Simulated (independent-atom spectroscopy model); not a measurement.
# La₂Ti₂O₇: X-ray fluorescence

Material: La₂Ti₂O₇, density 5.781 g/cm³ (from a DFT-relaxed cell). Simulated primary fluorescence of a thick homogeneous sample (Sherman equation, xraylib cascade cross sections); no secondary enhancement or detector response. Only a fixed set of main lines is modelled (Kα, Kβ; from Sc Lℓ, Lη, Lα, Lβ1-4,6,15, Lγ1-3; from Gd Mα and Mβ, which are rough), and Siegbahn partners within 80 eV are merged at their weighted mean. Lines under 1 keV or 0.3 % are left out.

Conditions: 40 keV photons, incidence 45°, take-off 45° from the surface.

| energy (keV) | assignment | relative intensity | depth (μm) |
| --- | --- | --- | --- |
| 4.649 | La Lα1,2 | 1.1 | 5.4 |
| 5.042 | La Lβ1 | 0.43 | 4.0 |
| 33.034 | La Kα2 | 54.0 | 59 |
| 33.442 | La Kα1 | 100.0 | 60 |
| 37.720 | La Kβ3 | 10.9 | 64 |
| 37.801 | La Kβ1 | 21.1 | 64 |
| 38.728 | La Kβ2 | 7.0 | 65 |

The depth is the 1/e sampling depth of each line in this geometry.

No peak is listed for Ti, O: its lines are not excited, lie outside the range or fall under the cut.
